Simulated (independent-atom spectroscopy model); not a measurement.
ZnFe₃C: calculated X-ray and electron spectroscopy data

Density 7.573 g/cm³ (from a DFT-relaxed cell); formula mass 245 g/mol; mass fractions Zn 26.7 %, Fe 68.4 %, C 4.9 %.

**X-ray fluorescence.** Simulated primary fluorescence of a thick homogeneous sample (Sherman equation, xraylib cascade cross sections); no secondary enhancement or detector response. Only a fixed set of main lines is modelled (Kα, Kβ; from Sc Lℓ, Lη, Lα, Lβ1-4,6,15, Lγ1-3; from Gd Mα and Mβ, which are rough), and Siegbahn partners within 80 eV are merged at their weighted mean. Lines under 1 keV or 0.3 % are left out.

Conditions: 40 keV photons, incidence 90°, take-off 30° from the surface.

| energy (keV) | assignment | relative intensity | depth (μm) |
| --- | --- | --- | --- |
| 6.400 | Fe Kα1,2 | 100.0 | 8.3 |
| 7.058 | Fe Kβ1,3 | 17.4 | 11 |
| 8.631 | Zn Kα1,2 | 34.3 | 3.5 |
| 9.572 | Zn Kβ1,3 | 6.1 | 4.6 |

The depth is the 1/e sampling depth of each line in this geometry.

**X-ray optical constants.** Computed refractive index n = 1 − δ + iβ (Henke tables, independent atoms, no near-edge structure). The attenuation length counts photoabsorption alone, and no critical angle is given where β exceeds 0.3 δ.

```
hν (eV)          δ          β  attenuation length (μm)  critical angle (°)
    277  1.113e-02  4.818e-03                   0.0739                   –
    340  8.143e-03  3.031e-03                   0.0957                   –
  929.7  1.256e-03  6.374e-04                    0.166                   –
   4100  8.532e-05  4.659e-06                     5.17               0.748
 4510.8  7.008e-05  3.262e-06                     6.70               0.678
 6930.3  2.749e-05  6.535e-07                     21.8               0.425
  16400  5.506e-06  2.143e-07                     28.1               0.190
17479.3  4.848e-06  1.681e-07                     33.6               0.178
  19300  3.975e-06  1.150e-07                     44.4               0.162
```

The total electron density is 2.12 per Å³.

**Photon attenuation.** Computed as the mass-weighted sum of elemental attenuation coefficients from the Elam tables.

| hν (keV) | μ/ρ (cm²/g) | half-value layer (mm) | photo (%) | coherent (%) | incoherent (%) |
| --- | --- | --- | --- | --- | --- |
| 4.2 | 245.8 | 0.00372 | 98.8 | 1.1 | 0.0 |
| 8.34 | 202.3 | 0.00452 | 99.2 | 0.8 | 0.0 |
| 20 | 27.52 | 0.0333 | 97.7 | 1.9 | 0.4 |
| 80 | 0.6384 | 1.43 | 70.1 | 9.0 | 20.9 |
| 100 | 0.3945 | 2.32 | 57.4 | 9.8 | 32.9 |
| 122.1 | 0.2747 | 3.33 | 44.6 | 9.8 | 45.6 |
| 150 | 0.2035 | 4.50 | 32.1 | 9.0 | 59.0 |
| 300 | 0.1109 | 8.26 | 7.4 | 4.4 | 88.3 |
| 356 | 0.1005 | 9.11 | 5.0 | 3.5 | 91.6 |
| 654 | 0.07400 | 12.4 | 1.4 | 1.4 | 97.2 |

**Photoelectron survey.** Simulated without chemical shifts from Dirac-Slater cross sections, dipole angular factors and TPP-2M paths; analyser transmission is flat. The TPP-2M gap parameter is set to 0, which shortens the paths if the solid is an insulator. Listed are full shells bound by more than 14 eV, with kinetic energy above 150 eV and area above 1 % of the strongest (a doublet is listed only if both partners pass the cuts on binding and kinetic energy, and then whole if its stronger partner passes 1 %); Auger lines and the 2s levels of N, O and F are left out, and shallow levels are bands in real solids.

Conditions: photon energy 1486.7 eV, 90° between source and analyser.

Peaks as binding energy (eV) (assignment, relative intensity): 52.7 (Fe 3p, 24.9), 88.6 (Zn 3p3/2, 9.3), 91.3 (Fe 3s, 12.0), 91.4 (Zn 3p1/2, 4.8), 139.8 (Zn 3s, 5.5), 284.2 (C 1s, 4.8), 706.8 (Fe 2p3/2, 100.0), 719.9 (Fe 2p1/2, 51.0), 844.6 (Fe 2s, 41.8), 1021.8 (Zn 2p3/2, 41.4), 1044.9 (Zn 2p1/2, 20.6), 1196.2 (Zn 2s, 10.7).
